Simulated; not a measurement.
PbS (rock salt, space group No. 225) under volume change, PBEsol (plane waves, PAW), scaled uniformly.

```
V (Å³/atom)  E − E(relaxed) (meV/atom)  P (GPa)  gap on the k-mesh (eV)
-----------  -------------------------  -------  ----------------------
23.395                            44.4     6.67                    0.22
24.166                            18.8     4.01                    0.07
24.937                             4.6     1.96                    0.07
25.708                             0.0     0.00                    0.19
26.480                             4.1    -1.67                    0.30
27.251                            15.6    -3.09                    0.40
28.022                            33.5    -4.29                    0.49
```

### Question
What does a third-order Birch–Murnaghan fit give for V₀, B₀ and B′?

### Answer
V₀ = 25.70 Å³/atom, B₀ = 58.9 GPa, B′ = 3.9.

Space group Fm-3m (rock salt). The cell was relaxed with PBEsol under the symmetry of its start. Spin–orbit coupling is left out. The gaps are read on an 8×8×8 k-mesh. Their rise at the smallest volumes follows a band inversion and is no true gap: without spin–orbit coupling the inverted bands touch between the mesh points.

Potentials: the later of the program's two PAW sets.
